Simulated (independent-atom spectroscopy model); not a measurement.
Simulated ion backscattering from a thin film (Rutherford cross sections with L'Ecuyer screening, mean atomic weights, no energy loss or resonances); ideal resolution, and atoms about as light as the ion give no peak. Conditions: 1.5 MeV ⁴He ions, scattering angle 170°.

Problem. Which composition gives this spectrum?

```tsv
energy (keV)	relative intensity
775	1.4
1205	20.5
1370	100.0
```

In this model the signal per atom, relative to the largest, is 0.0276 for the peak at 775, 0.205 for the peak at 1205, 1.00 for the peak at 1370.

A. Lu₂MgGe₂
B. Lu₂Mg₂Ge
C. Lu₂Mg₃Ge₄
D. Lu₂MgGe

Solution. A. Assignments: 775 Mg, 1205 Ge, 1370 Lu. Intensity over signal per atom gives Mg 1.4/0.0276 ≈ 50, Ge 20.5/0.205 ≈ 100, Lu 100.0/1.00 ≈ 100, in the ratio 1 : 2 : 2.
